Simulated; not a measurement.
BaO:
```
BaO
1.0
    0.00000     2.77184     2.77184
    2.77184     0.00000     2.77184
    2.77184     2.77184     0.00000
Ba O
1 1
Direct
  0.00000   0.00000   0.00000
  0.50000   0.50000   0.50000
```

Relaxed with r²SCAN. Special points in fractions of this cell's reciprocal vectors: Γ (0.000, 0.000, 0.000); X (0.500, 0.000, 0.500); U (0.625, 0.250, 0.625); K (0.375, 0.375, 0.750); L (0.500, 0.500, 0.500); W (0.500, 0.250, 0.750).

Task: List the band energies nearest the valence-band maximum at these points for r²SCAN in a plane-wave PAW code.

Result: In eV from the valence-band maximum; about four levels below and three above (degenerate sets whole), none deeper than 8.9 eV; points with the same levels are listed once.

```
k              below                above
-  -----------------  -------------------
Γ  -0.47 -0.47 -0.47  4.18 5.18 5.18 5.18
X   -0.23 -0.23 0.00       2.38 6.61 9.01
U  -0.94 -0.78 -0.15       3.77 6.82 7.62
L  -1.94 -1.49 -1.49       5.34 7.70 7.70
W  -1.36 -0.22 -0.22       4.92 4.92 7.47
```

Space group Fm-3m (rock salt). The r²SCAN relaxation kept the symmetry of its start. Scalar-relativistic: spin–orbit coupling is off unless named, which matters more the heavier the elements.

Potentials: the earlier of the program's two PAW sets. The files were generated under PBE; for other functionals the program regenerates the frozen cores, and for LDA and PBEsol the local potential too.
